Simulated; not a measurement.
Polymorphs of Ag, each relaxed with PBE (plane waves, PAW):

A: diamond (Fd-3m), a = b = c = 6.218 Å, α = β = γ = 90.00°

B: Zr4Al3 type, all sites Ag (P6/mmm, 7 atoms per cell), a = 5.3884 Å, b = 5.3884 Å, c = 5.2611 Å, α = 90.00°, β = 90.00°, γ = 120.00°

C: C15 Laves (MgCu2 type), all sites Ag (Fd-3m), a = b = c = 7.721 Å, α = β = γ = 90.00°

D: β-Sn type (I4_1/amd), a = b = 5.330 Å, c = 2.783 Å, α = β = γ = 90.00°

E: A15 (β-W type) (Pm-3n), a = 5.2844 Å, b = 5.2844 Å, c = 5.2844 Å, α = 90.00°, β = 90.00°, γ = 90.00°

F: fcc (Cu type) (Fm-3m), a = 4.1482 Å, b = 4.1482 Å, c = 4.1482 Å, α = 90.00°, β = 90.00°, γ = 90.00°

Problem. Rank these by energy per atom at 0 K (lowest first), as PBE gives it.

Solution. F (+0 meV/atom), E (+88 meV/atom), B (+123 meV/atom), C (+141 meV/atom), D (+235 meV/atom), A (+779 meV/atom)

Typed or built starts, not in the databases checked: A; B; C; D; E. Not the usual ambient phase: A; B; C; D; E. All cells were relaxed under the symmetry of their starts (and spin orders); stability against distortions was not tested throughout. Rows with no word on spin ran without spin polarisation. Scalar-relativistic: spin–orbit coupling is off unless named, which matters more the heavier the elements.

Energies hold the estimated change up to a 700 eV cutoff; steps of a few meV lie near the error of the meshes.

Potentials: the earlier of the program's two PAW sets.
